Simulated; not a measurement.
Name crystals whose computed values (r²SCAN (plane waves, PAW)) fall in these windows: B₀ by P(V) fit (GPa) 200 to 250; gap (eV) 0.25 to 0.31; HSE06 gap (eV) 0.61 to 0.86.



```csv
crystal,B₀ by P(V) fit (GPa),gap (eV),HSE06 gap (eV)
"SiRu, P2_13 (Ru on 4a, Si on 4a)",222,0.29,0.75
```
Others may fit too.

The cell was relaxed under the symmetry of its start. Rows with no word on spin ran without spin polarisation. Scalar-relativistic: spin–orbit coupling is off unless named, which matters more the heavier the elements.

Potentials: the later of the program's two PAW sets.
